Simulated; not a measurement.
# How far is this Na4Au from the hull?

Level of theory: DFT PBE, scalar-relativistic, plane waves, PAW. Settings: cutoff 420 eV, Γ-centred meshes spaced at most about 0.3 Å⁻¹, and about 0.25 Å⁻¹ or finer for metals (2π included), Gaussian smearing. No spin polarisation.

Energies over the elements count from the elements' standard structures at the same level, with no fitted energy shifts.

These are static total energies at zero pressure. For metals, differences of a few meV/atom aren't resolved. Spin–orbit coupling, which can matter for Au, is left out.

The competitors are the elements and 3 reference phases of this chemical system (from databases or known types: Na2Au, NaAu, NaAu2), relaxed at the same level; other known phases may be missing.

The candidate was reached from: a relaxed cell, shaken at random and relaxed again.

```
Na Au
1.0
    -3.50197    3.50197    3.20755
     3.50197   -3.50197    3.20755
     3.50197    3.50197   -3.20755
Na Au
4 1
Cartesian
  -1.2458 4.7478 1.6038
  4.7478 1.2458 1.6038
  2.2562 -1.2458 1.6038
  1.2458 2.2562 1.6038
  0.0000 0.0000 0.0000
```

Q: Where does it stand against these competitors?

A: Not stable. Its formation energy is -0.150 eV/atom. The lowest competing mixture at this composition is this:

```csv
phase,space group,source,share of atoms,ΔE_f (eV/atom)
Na,-,element,0.4000,-0.0014
Na2Au,I4/mcm (No. 140),Materials Project,0.6000,-0.285
```

The lowest database cell of Na (-0.0014) lies slightly below the reference, hence the non-zero entry.

The mixture lies at -0.172 eV/atom, and the candidate lies 22 meV/atom above it (21 meV/atom from unrounded values). The candidate matches no cell in the subsets of the Crystallography Open Database and the Materials Project at hand. Such a margin is small enough for a metastable phase. Whether it is a true minimum wasn't tested by phonons.
